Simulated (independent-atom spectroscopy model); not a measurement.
**InP: photoelectron survey**

Material: InP, density 4.81 g/cm³ (nominal value). Simulated survey. Each area is atoms × Dirac-Hartree-Slater cross section × dipole angular factor (unpolarised light) × TPP-2M mean free path, with flat transmission and tabulated elemental binding energies, so there are no chemical shifts. The TPP-2M gap parameter is 1.3 eV. The tabulated P 2p energy lies about 5 eV above that of elemental phosphorus, near the values of phosphates. At this photon energy non-dipole terms are ignored and TPP-2M is extrapolated. Listed are full shells bound by more than 14 eV, with kinetic energy above 150 eV and area above 1 % of the strongest (a doublet is listed only if both partners pass the cuts on binding and kinetic energy, and then whole if its stronger partner passes 1 %); Auger lines and the 2s levels of N, O and F are left out, and shallow levels are bands in real solids.

Input settings:

```yaml
task: "xps"
elements: ["In", "P"]
counts: [1, 1]
density: 4.81   # g/cm^3
photon_energy: 2984.3   # eV
source_analyser_angle: 54.7   # deg
valence_electrons: 8
tpp_gap_parameter: 1.3   # eV
```

Conditions: photon energy 2984.3 eV, 54.7° between source and analyser.

```
binding energy (eV)  assignment  relative intensity
               16.2        P 3s                 1.2
               16.9    In 4d5/2                 9.5
               17.7    In 4d3/2                 6.7
               73.5       In 4p                31.5
              122.9       In 4s                11.1
              135.3     P 2p3/2                 4.1
              136.2     P 2p1/2                 2.1
              189.3        P 2s                12.0
              443.9    In 3d5/2                73.5
              451.4    In 3d3/2                51.5
              665.3    In 3p3/2               100.0
              703.2    In 3p1/2                52.2
              827.2       In 3s                42.4
             2145.5        P 1s                79.9
```
